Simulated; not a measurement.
# Zr₃ZnN: stable or not

The cell was found from a structure generator's guess, not taken from experiment.

Computed with an electronic-structure code, DFT PBE, scalar-relativistic, plane waves, PAW. Settings of the last relaxation (5-atom cell): 420 eV, 8×8×8 k points, Gaussian smearing of 0.10 eV, no spin polarisation.

```cif
data_structure
_symmetry_space_group_name_H-M 'Pm-3m'
_symmetry_Int_Tables_number 221
_cell_length_a 4.4464
_cell_length_b 4.4464
_cell_length_c 4.4464
_cell_angle_alpha 90.000
_cell_angle_beta 90.000
_cell_angle_gamma 90.000
_cell_volume 87.91
loop_
_atom_site_label
_atom_site_type_symbol
_atom_site_symmetry_multiplicity
_atom_site_Wyckoff_symbol
_atom_site_fract_x
_atom_site_fract_y
_atom_site_fract_z
_atom_site_occupancy
Zr1 Zr 3 c 0.00000 0.50000 0.50000 1
Zn1 Zn 1 a 0.00000 0.00000 0.00000 1
N1 N 1 b 0.50000 0.50000 0.50000 1
```

Formation energies are uncorrected and refer to the elements' standard structures at the same level (N₂ as a molecule).

Question: These tests were run: energy against the elements; phonons on a 2×2×2 q mesh. What do they show?

Answer:

```csv
test,result
energy against the elements,−0.83 eV/atom
phonons on a 2×2×2 q mesh,imaginary modes down to 62i cm⁻¹
```

It fails one test: phonons on a 2×2×2 q mesh. So it isn't even a local minimum.

The run for the phonons used an 8×8×8 k mesh and Fermi–Dirac smearing of 0.15 eV.

Wall times, where recorded: PBE single point (2 runs, 5 atoms), 2 to 8.2 s each; PBE cell relaxation (5 atoms), 15 s; PBE phonon run, 16 min. They ran on one thread of Arm Neoverse V2. Launch command: `dft run input.yaml --threads 1 --pin off --max-ram 3072MiB --backend cpu --events-out ev --progress --plain --runs-dir out`. This isn't a like-for-like benchmark. The hosts were shared, and the program was a development build.
